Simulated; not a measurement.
**WC-type ThB**

Computed with an electronic-structure code (plane waves, PAW, 500 eV cutoff): r²SCAN, scalar-relativistic, no spin polarisation, 10×10×10 k-mesh, Gaussian smearing of 0.05 eV; PAW files: the program's generated set soft_2.

Space group P-6m2 (No. 187). a = 3.861 Å, b = 3.861 Å, c = 3.211 Å, α = 90.00°, β = 90.00°, γ = 120.00°
```csv
atom,site,symmetry,x,y,z
Th,1a,-6m2,0.0000,0.0000,0.0000
B,1f,-6m2,0.6667,0.3333,0.5000
```

The structure was built from a prototype; whether the compound forms in it isn't claimed.

The cell above was scaled in volume, and shape and atoms were relaxed at each volume within its symmetry. Energies are counted from the cell above.

The cell is relaxed to zero pressure at this level.

```csv
V (Å³/atom),ΔE (meV/atom),P (GPa)
19.90,9.9,3.9
20.32,2.4,1.9
20.73,0.0,0.0
21.15,?,?
21.56,8.6,-3.2
22.18,25.4,-5.4
```

Q: Fill in the withheld row.

A: ΔE (meV/atom): 2.2, P (GPa): -1.7.

Q: What do the points give for the equilibrium volume, the bulk modulus and its pressure derivative (third-order Birch–Murnaghan)?

A: V0 = 20.74 Å³/atom, B0 = 89 GPa, B0′ = 3.2.

B0·V0 = 88.9 GPa × 20.74 Å³ = 11.51 eV/atom sets the scale: near the minimum ΔE ≈ ½ B0 V0 x², with x = V/V0 − 1, and a pressure of 0.9 GPa squeezes the volume by about 1 %. At the ends of the curve: x = −4.0 % predicts 9.3 meV/atom and the run gives 9.9; x = +7.0 % predicts 27.9 meV/atom and the run gives 25.4. Compression costs more and expansion less than the parabola says, since the crystal stiffens as it shrinks; B0′ measures that.

Scalar-relativistic only: spin–orbit splittings of the heavy atoms' levels are missing. The cell is a metal with an odd number of electrons, and spin polarisation wasn't tried.

Wall-clock times with 2 atoms in the input, where recorded: r2SCAN fixed-volume relaxation (5 runs), 26 to 30 s each; r2SCAN single point, 30 s. They ran on 2 threads of Arm Neoverse V1. Launch command: `dft run input.yaml --threads 2 --pin off --max-ram 3072MiB --backend cpu --events-out ev --progress --plain --runs-dir out`. The times give a sense of scale, and aren't a controlled comparison. The hosts were shared, and the program was a development build.
